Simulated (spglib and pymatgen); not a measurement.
Space group P-3m1 (No. 164); a = b = 3.6796 Å, c = 6.4095 Å, α = β = 90.00°, γ = 120.00°

```tsv
atom	site	symmetry	x	y	z
Li	1b	-3m.	0.0000	0.0000	0.5000
Ti	1a	-3m.	0.0000	0.0000	0.0000
Se	2d	3m.	0.3333	0.6667	0.2377
```

List the spots of the zero-order Laue zone for the beam along [112].

one of each Friedel pair, out to 0.94 1/Å (kinematic intensities, thin crystal, no double diffraction; above 0.5 % of the strongest):

```json
[
 {"hkl": "1 -1 0", "g (1/Å)": "0.314", "d (Å)": "3.187", "I (%)": "0.8"},
 {"hkl": "1 1 -1", "g (1/Å)": "0.565", "d (Å)": "1.768", "I (%)": "17"},
 {"hkl": "2 0 -1", "g (1/Å)": "0.647", "d (Å)": "1.546", "I (%)": "23"},
 {"hkl": "0 2 -1", "g (1/Å)": "0.647", "d (Å)": "1.546", "I (%)": "100"},
 {"hkl": "3 -1 -1", "g (1/Å)": "0.845", "d (Å)": "1.184", "I (%)": "54"},
 {"hkl": "1 -3 1", "g (1/Å)": "0.845", "d (Å)": "1.184", "I (%)": "12"},
 {"hkl": "3 -3 0", "g (1/Å)": "0.941", "d (Å)": "1.062", "I (%)": "64"}
]
```

Structure: Materials Project mp-1206595, relaxed with DFT. (spglib and pymatgen; tolerance 0.01 Å.)
